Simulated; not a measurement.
A run. Input:

Input:
```yaml
crystal:
  lattice:
    - [-1.4027879666, 2.3380061241, 2.7118949448]
    - [1.4027879666, -2.3380061241, 2.7118949448]
    - [1.4027879666, 2.3380061241, -2.7118949448]
  atoms:
    - { symbol: Cr, position: [0.0, 0.0, 0.0] }
    - { symbol: B, position: [0.5382833533, 0.3424899552, 0.1957933981] }
    - { symbol: B, position: [0.4617166467, 0.6575100448, 0.8042066019] }
    - { symbol: B, position: [0.146696557, 0.3424899552, 0.8042066019] }
    - { symbol: B, position: [0.853303443, 0.6575100448, 0.1957933981] }
kpoints:
  mp_grid: { grid: [17, 17, 17] }
basis: { xc_grid: 2 }
hamiltonian:
  xc: lda
  pseudopotentials: { kind: paw }
scf:
  occupations: { method: gaussian, width: 0.05 }
relax:
  f_tol: 0.002
  max_steps: 60
  cell: { stress_tol: 0.03 }
output: { eigenvalues: true }
```

Output (shortened):

```
Pseudopotential: Cr, paw, valence charge 14
Pseudopotential: B, paw, valence charge 3
Functional definition: SPW92
Crystal: 5 atoms, lattice volume = 35.577 Å³
Basis set: ecut = 420 eV, 703 PW (Γ), exchange–correlation on 54×54×54 points (8 copies of the dense FFT grid, shifted against one another)
Bands: 18, of which v1, the nominal top of the filled ones, is band 13 counted from 1 (12 counted from 0)
Symmetry: 8 space group operations
Space group: Immm (ITA 71), of the structure as read, at distance tolerance 3.3e-5 Å
k-points: 729 of 4913
SCF 1 converged in 7 iterations: F = -3923.911558 eV  dr2 = 6.12e-9
relax step   1: F+E_penalty+E_count = -3923.91155775 eV  Δ(F+E_penalty+E_count) = +0.000e0 eV  max|allowed force component| = 1.160e-2 eV/Å  Δτ_max = 0.0000 Å  P = +0.007 GPa  Ω = 35.577 Å³  (7 SCF iters, dr2 threshold 1.00e-7 eV, accepted)
Crystal: 5 atoms, lattice volume = 35.581 Å³
SCF 2 converged in 6 iterations: F = -3923.911568 eV  dr2 = 1.06e-11
relax step   2: F+E_penalty+E_count = -3923.91156759 eV  Δ(F+E_penalty+E_count) = -9.839e-6 eV  max|allowed force component| = 8.255e-3 eV/Å  Δτ_max = 0.0003 Å  P = +0.001 GPa  Ω = 35.581 Å³  energy of the carried Pulay correction = -8.285e-6 eV  (6 SCF …
Crystal: 5 atoms, lattice volume = 35.583 Å³
SCF 3 converged in 6 iterations: F = -3923.911568 eV  dr2 = 1.07e-12
relax step   3: F+E_penalty+E_count = -3923.91156781 eV  Δ(F+E_penalty+E_count) = -2.257e-7 eV  max|allowed force component| = 2.406e-3 eV/Å  Δτ_max = 0.0002 Å  P = -0.001 GPa  Ω = 35.583 Å³  energy of the carried Pulay correction = -1.243e-5 eV  (6 SCF …
Crystal: 5 atoms, lattice volume = 35.583 Å³
SCF 4 converged in 6 iterations: F = -3923.911568 eV  dr2 = 1.74e-13
relax step   4: F+E_penalty+E_count = -3923.91156847 eV  Δ(F+E_penalty+E_count) = -6.522e-7 eV  max|allowed force component| = 5.029e-4 eV/Å  Δτ_max = 0.0001 Å  P = -0.001 GPa  Ω = 35.583 Å³  energy of the carried Pulay correction = -1.210e-5 eV  (6 SCF …
Crystal: 5 atoms, lattice volume = 35.583 Å³
SCF 5 converged in 7 iterations: F = -3923.911578 eV  dr2 = 3.97e-15
relax step   5: F+E_penalty+E_count = -3923.91157772 eV  Δ(F+E_penalty+E_count) = -9.256e-6 eV  max|allowed force component| = 4.909e-4 eV/Å  Δτ_max = 0.0000 Å  P =  0.000 GPa  Ω = 35.583 Å³  stress off target by 2.18e-2 GPa  SCF on the basis re-selected at …
SCF converged after 7 iterations
Stability not checked: this state was not tested for a lower state beside it, because too few of the mixer's solves of this state at the end of the SCF gave a …
Free energy (F): -3923.911578 eV
Harris-Foulkes:  -3923.911578 eV  (|F-HF|=0.00e0)
Internal energy: -3923.910912 eV  (E = F + TS)
E sigma→0 (E₀):  -3923.911245 eV
Entropy (-TS):   -0.000665 eV (-0.133 meV/atom)
Fermi energy:    14.156046 eV
--- Per-component energies (eV) ---
  E_band       = -130.803802
  E_kinetic    = 549.371961
  E_local      = -1772.347154  (includes V_loc(G=0)·N_el)
  E_nonlocal   = 131.484239
  E_hartree    = 775.636470
  E_xc         = -271.532953
  E_vxc        = -336.555925  (∫ρ·V_xc dr)
  E_paw        = -1432.141385  (= ΣΔE_a)
  E_vpaw       = -254.030148  (= ΣTr[D̂ρ^β])
  E_aug_tail   = 0.000285  (compensation charges beyond the density's cutoff)
  E_ewald      = -1904.930838
  E_core_change = 0.548462  (= ΣΔE_core)
  E_smearing   = -0.000665  (= −TS)
  E_closure    =  0.000000  (closes the sum)
  Σ components = -3923.911578   (vs F -3923.911578, Δ=0.00e0)
--- Forces (eV/Å), atoms counted from 1 ---
  atom   1  Cr     0.00000000     0.00000000     0.00000000
  atom   2  B      0.00000000     0.00019319     0.00049093
  atom   3  B      0.00000000    -0.00019319    -0.00049093
  atom   4  B      0.00000000    -0.00019319     0.00049093
  atom   5  B      0.00000000     0.00019319    -0.00049093
  max |Σ_I F_I| component: 0.00e0 eV/Å
--- Stress (GPa, compression-positive) ---
       -0.001376       0.000000       0.000000
        0.000000      -0.020718       0.000000
        0.000000       0.000000       0.021772
  P = ⅓ Tr σ = -0.0001 GPa (-0.001 kbar)
--- Band table (eV; the first three rows and the last of 729) ---
  k-point 0: bands = ["-56.7687", "-28.5283", "-28.5231", "-28.4822", "-0.5548", "5.9450", "8.2773", "8.9386", "9.0176", "9.6437", "11.4290", "11.6853", "13.3721", "17.5903", "18.3101", "18.7150", "18.7277", "19.0946"]
  k-point 1: bands = ["-56.7679", "-28.5275", "-28.5225", "-28.4900", "-0.4798", "5.9289", "8.0820", "9.0416", "9.0599", "9.8342", "11.3735", "11.5532", "13.2761", "17.4629", "17.9622", "18.3848", "18.5324", "19.4661"]
  k-point 2: bands = ["-56.7657", "-28.5252", "-28.5208", "-28.5122", "-0.2567", "5.8946", "7.6956", "9.1663", "9.3331", "10.1900", "11.1840", "11.1932", "13.0335", "16.9406", "17.7417", "17.8303", "18.1299", "19.7673"]
  k-point 728: bands = ["-56.7671", "-28.5387", "-28.5373", "-28.4941", "3.0670", "3.3804", "4.7993", "5.8671", "11.0467", "12.2279", "12.4485", "13.0832", "14.1293", "14.4997", "14.9414", "16.8636", "17.3360", "23.1551"]
--- Relaxed structure (4 steps of the walk, 4 accepted, 1 SCFs on fresh bases) ---
  F+E_penalty+E_count = -3923.91157772 eV   max|allowed force component| = 4.909e-4 eV/Å   (the final SCF, on the basis selected at the relaxed cell)
  cell:  # Å, volume = 35.5829 Å³
    - [-1.4034906590266332, 2.3376100425292914, 2.711441748320175]
    - [1.4034906590266332, -2.3376100425292914, 2.711441748320175]
    - [1.4034906590266332, 2.3376100425292914, -2.711441748320175]
  atoms:
    - { symbol: Cr, position: [0.0, 0.0, 0.0] }
    - { symbol: B, position: [0.5382533888926531, 0.342408334273605, 0.19584505461904805] }
    - { symbol: B, position: [0.46174661110734694, 0.657591665726395, 0.804154945380952] }
    - { symbol: B, position: [0.14656327965455693, 0.34240833427360495, 0.804154945380952] }
    - { symbol: B, position: [0.8534367203454433, 0.6575916657263952, 0.19584505461904808] }
```

Cost: very roughly 2.8 core-minutes on shared cores.

The workflow started from a Materials Project entry (that database holds measured and hypothetical structures alike); the Crystallography Open Database files this formula in space group No. 71, but the cells were not matched. Whether it is the stable phase at ambient conditions was not checked. The cell was relaxed with LDA under the symmetry of its start; whether a distortion lowers the energy is not shown. No spin polarisation was allowed.

Potentials: the later of the program's two PAW sets.

The program is a plane-wave DFT code.
